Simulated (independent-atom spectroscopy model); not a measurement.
**X-ray reflectivity of In₂O₃ / Cr / GaN / ZnSe / Si**

Model calculation of the specular X-ray reflectivity by Parratt recursion with Névot-Croce roughness and Henke factors; no beam divergence or background; θ is the grazing angle of incidence, not 2θ. Photon energy 10000 eV; layers from the top.

```
layer  density (g/cm³)  thickness (nm)  roughness of its top (nm)
In₂O₃             6.55            3.58                       0.49
   Cr             6.32            2.61                       0.43
  GaN             5.78            9.46                       0.76
 ZnSe             4.53            7.25                       0.87
   Si             2.33       substrate                       0.45
```

```csv
θ (°),log₁₀ R
0.08,-0.01
0.11,-0.02
0.14,-0.03
0.17,-0.04
0.2,-0.06
0.23,-0.09
0.26,-0.21
0.29,-0.64
0.32,-0.98
0.35,-1.10
0.38,-1.35
0.41,-1.50
0.44,-1.53
0.47,-1.68
0.5,-2.06
0.53,-2.62
0.56,-2.55
0.59,-2.37
0.62,-2.47
0.65,-2.86
0.68,-3.32
0.71,-3.11
0.74,-2.96
0.77,-3.04
0.8,-3.24
0.83,-3.26
0.86,-3.15
0.89,-3.15
0.92,-3.35
0.95,-3.68
0.98,-3.74
1.01,-3.55
1.04,-3.50
1.07,-3.67
1.1,-4.04
1.13,-4.32
1.16,-4.12
1.19,-4.02
1.22,-4.14
1.25,-4.44
1.28,-4.55
1.31,-4.36
1.34,-4.29
1.37,-4.43
1.4,-4.75
1.43,-4.87
1.46,-4.65
1.49,-4.55
1.52,-4.67
1.55,-5.00
```

The reflectivity stays below one half from 0.29° on. Away from its ends the grid shows 7 minima deeper than 0.02 in log₁₀ R, and log₁₀ R is -5.0 at 1.55°.
